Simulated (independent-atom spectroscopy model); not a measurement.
Calculated for a thin film: kinematic factor at the mean atomic weight, Rutherford cross section in the laboratory frame with L'Ecuyer screening, area = atoms × cross section. Energy loss, isotope splitting and nuclear resonances are left out, resolution is ideal, and atoms about as light as the ion give no peak. Conditions: 2 MeV ⁴He ions, scattering angle 165°.

**Question.** Which composition gives this spectrum?

```
energy (keV)  relative intensity
         862                 4.5
        1854               100.0
```

In this model the signal per atom, relative to the largest, is 0.0112 for the peak at 862, 1.00 for the peak at 1854.

A. PbF₄
B. Pb₂F₅
C. Pb₂F₃
D. PbF₃

**Answer.** A. Assignments: 862 F, 1854 Pb. Intensity over signal per atom gives F 4.5/0.0112 ≈ 400, Pb 100.0/1.00 ≈ 100, in the ratio 4 : 1.
